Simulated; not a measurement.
Consider the following.

Starting cell, hypothetical Al$_{2}$O$_{3}$ (space group Amm2):

```
Al2O3
1.0
    2.82268     0.00000     0.00000
    0.00000     2.66302     4.15238
    0.00000    -2.66302     4.15238
Al O
2 3
Direct
  0.00000   0.08826   0.08826
  0.50000   0.74318   0.74318
  0.50000   0.35281   0.90522
  0.50000   0.90522   0.35281
  0.00000   0.86902   0.86902
```

A phonon eigenvector at Γ is frozen into this cell: atom i moves by Q times the vector below, so Q is the largest atomic displacement, in Å. The cell is held.

| atom | x | y | z |
|---|---|---|---|
| Al1 | 0.000 | -0.327 | 0.000 |
| Al2 | 0.000 | -0.367 | 0.000 |
| O3 | 0.000 | 0.085 | -0.532 |
| O4 | 0.000 | 0.085 | 0.532 |
| O5 | 0.000 | 1.000 | 0.000 |

The numbers are results of PBEsol (plane waves to 420 eV, PAW, scalar-relativistic), not measurements. k mesh 12×8×8 (Γ-centred), Fermi-Dirac smearing 0.05 eV. E stands for the smeared free energy. Al2O3 was placed on the given prototype; in this space group it isn't among the measured cells at hand, so it is a hypothetical phase, unless it forms under other conditions; the measured ambient cells at hand have space group No. 167. Al2O3 was relaxed with its symmetry unable to fall. The relaxation of Al2O3 began in Cc and ended in this group. The zero of ΔE is the undisplaced structure.

The scan covers Q from -0.280 to 0.280 Å in 13 points.

**Question.** Is the energy the same for equal positive and negative displacements?

**Answer.** Even: the same for both signs.

**Question.** Which space group does the distorted structure have?

**Answer.** Pm (No. 6), lowered from Amm2.

**Question.** What is the energy change at Q = 0.280 Å?

**Answer.** 711 meV/cell.

**Question.** What harmonic wavenumber does the curvature at Q = 0 give?

**Answer.** 388 cm⁻¹.

(For displaced atoms, the force is minus the slope of the energy, and its curvature is a force constant, which sets phonon frequencies.)
